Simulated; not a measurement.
Consider the following.

AlN:
```
CELL_PARAMETERS angstrom
      5.28566     0.00000     0.00000
      0.00000     5.28566     0.00000
      0.00000     0.00000     3.09979
ATOMIC_POSITIONS crystal
  Al 0.32321 0.67679 0.00000
  Al 0.67679 0.32321 0.00000
  Al 0.82321 0.82321 0.50000
  Al 0.17679 0.17679 0.50000
  N  0.31514 0.31514 0.00000
  N  0.68486 0.68486 0.00000
  N  0.18486 0.81514 0.50000
  N  0.81514 0.18486 0.50000
```

This is the r²SCAN-relaxed structure.

Problem. All from DFT-r²SCAN with PAW potentials, unless another level is named. Predict the Bader charges.

Solution. Al +2.49, N -2.49 e.

Space group P4_2/mnm. The start of the workflow was typed in or built on a structure type; neither database checked (COD, Materials Project) lists it. It is not the phase usual at ambient conditions (wurtzite, space group No. 186). The cell was relaxed with r²SCAN under the symmetry of its start; its stability against distortions is not shown here.

Potentials: the later of the program's two PAW sets.
